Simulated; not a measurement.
**Energy ranking of KEr structures**

Method: DFT PBE, scalar-relativistic, plane waves, PAW, and for the lanthanide a 4f-in-core norm-conserving potential. All cells share a 770 eV cutoff and Γ-centred k meshes spaced at most about 0.3 Å⁻¹ (about 0.25 or finer for metals, 2π included). No spin polarisation.

Formation energies are uncorrected and refer to the elements' standard structures at the same level.

These are static total energies at zero pressure. The comparison covers the computed candidates alone. The k mesh leaves some 4 meV/atom of noise in the energy of each metallic cell.

Invented guesses were relaxed alike, and ends that match in structure were merged. ΔE counts from the first row. Coordination counts all near atoms (those within 1.25 times the shortest distance at each site; a plus sign parts nearer from farther groups). The ends were matched against large subsets of the Crystallography Open Database and the Materials Project, so a missing match doesn't prove that a structure is unreported.

```
#                                        reached from         type and space group  atoms  Å³/atom   coordination  ΔE (meV/atom)  gap on mesh (eV)  in databases
1  a relaxed cell, shaken at random and relaxed again                R3m (No. 160)      4     40.4  K 6+6, Er 6+6              0              0.00      no match
2                                   PbO type (P4/nmm)             P4/nmm (No. 129)      4     53.4    K 8+4, Er 4              9              0.00      no match
3                                         random cell             P6_3mc (No. 186)      4     40.0  K 7+3, Er 7+3             22              0.00      no match
4                                    NbRh type (Pmma)                Pmma (No. 51)      4     43.6  K 2+8, Er 4+6             70              0.00      no match
5                                         random cell             P4/mmm (No. 123)      2     41.9  K 4+8, Er 4+8            110              0.00      no match
6                                   NaIn type (Fd-3m)  NaTl (B32), Fd-3m (No. 227)      4     42.2  K 8+6, Er 8+6            195              0.00      no match
```

The lowest: Space group R3m (No. 160), trigonal, a = 3.607 Å, c = 43.010 Å. Around K on its first site lie 6 K at 3.61 Å and 6 Er at 4.15 Å; around K on its second site lie 6 K at 3.61 Å and 6 Er at 4.14 Å; around Er on its first site lie 6 Er at 3.61 Å and 6 K at 4.14–4.15 Å; Er on its second site is surrounded by 6 Er at 3.61 Å and 6 K at 4.14–4.15 Å. Its energy over the elements is +0.54 eV/atom. It can't be a ground state, since the elements alone are lower. An observed structure of this formula, if there is one, may be missing.

```
CELL_PARAMETERS angstrom
1.80330 1.04113 14.33659
-1.80330 1.04113 14.33659
0.00000 -2.08227 14.33659
ATOMIC_POSITIONS crystal
K 0.43227 0.43227 0.43227
K 0.26561 0.26561 0.26561
Er 0.84900 0.84900 0.84900
Er 0.68225 0.68225 0.68225
```

The second: Space group P4/nmm (No. 129), tetragonal, a = 4.467 Å, c = 10.710 Å. K is surrounded by 4 Er at 4.11 Å, 4 K at 4.47 Å and 4 K at 4.94 Å; Er is surrounded by 4 Er at 3.16 Å and 4 K at 4.11 Å. Counting all near atoms, the first has K 6+6, Er 6+6 and the second has K 8+4, Er 4. Cells relaxed within their symmetry can be saddle points. Some types were kept out of the candidates beforehand, so the set may lack a known form.

The lanthanide is trivalent by construction, without f bands, f moments or other valences. The reference runs of the other elements, and any phases without the lanthanide, used 420 eV, which shifts energies against them by under 10 meV/atom. The lanthanide's reference is the lowest of its hcp, dhcp and fcc cells.
